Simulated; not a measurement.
**Question.** Each is relaxed and computed with an electronic-structure code at the PBEsol level (PAW). Which is the only one with a gap?
A. CuCl, wurtzite
B. Cu3Ge, Pmmn (Cu on 2b, Cu on 4e, Ge on 2a)
C. MnCuAs, P4/nmm (Mn on 2c, Cu on 2b, As on 2c)
D. SrCu2Si2, I4/mmm (Cu on 4d, Si on 4e, Sr on 2a)

**Answer.** A, CuCl, wurtzite. CuCl: gap 0.60 eV (direct); Cu3Ge: metal; SrCu2Si2: metal; MnCuAs: metal. Spin orders computed, not proven ground states: MnCuAs, P4/nmm (Mn on 2c, Cu on 2b, As on 2c) antiferromagnetic. Not the usual ambient phase: CuCl, wurtzite. Standing as an ambient phase not checked: Cu3Ge, Pmmn (Cu on 2b, Cu on 4e, Ge on 2a); SrCu2Si2, I4/mmm (Cu on 4d, Si on 4e, Sr on 2a); MnCuAs, P4/nmm (Mn on 2c, Cu on 2b, As on 2c). All cells were relaxed under the symmetry of their starts (and spin orders); stability against distortions was not tested throughout. Cells of antiferromagnets are given as chemical subcells. Rows with no word on spin ran without spin polarisation. Scalar-relativistic: spin–orbit coupling is off unless named, which matters more the heavier the elements.

Potentials: the later of the program's two PAW sets.
